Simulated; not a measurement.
ScAg (CsCl type, space group No. 221) at seven volumes, DFT-PBE with PAW potentials, scaled uniformly. One row is withheld.

```
V (Å³/atom)  P (GPa)
-----------  -------
18.474          9.52
19.083          5.81
19.692          2.66
20.301          0.00
20.910             ?
21.519         -4.14
22.128         -5.74
```

### Question
Fit the shown pressures and predict the withheld one.

### Answer
P = (3/2)B₀(x^(7/2) − x^(5/2))[1 + (3/4)(B′ − 4)(x − 1)] with x = (V₀/V)^(2/3). Least squares on the six rows gives V₀ = 20.302 Å³/atom, B₀ = 81.2 GPa, B′ = 4.59. At V = 20.910, x = 0.9805 and P = -2.24 GPa. The run itself gave -2.25 GPa.

Space group Pm-3m (CsCl type). The workflow started from an entry of the Crystallography Open Database (COD). Whether it is the stable phase at ambient conditions was not checked. The PBE relaxation kept the symmetry of its start; its stability against distortions is not shown here. The run is not spin-polarised.

Potentials: the later of the program's two PAW sets.
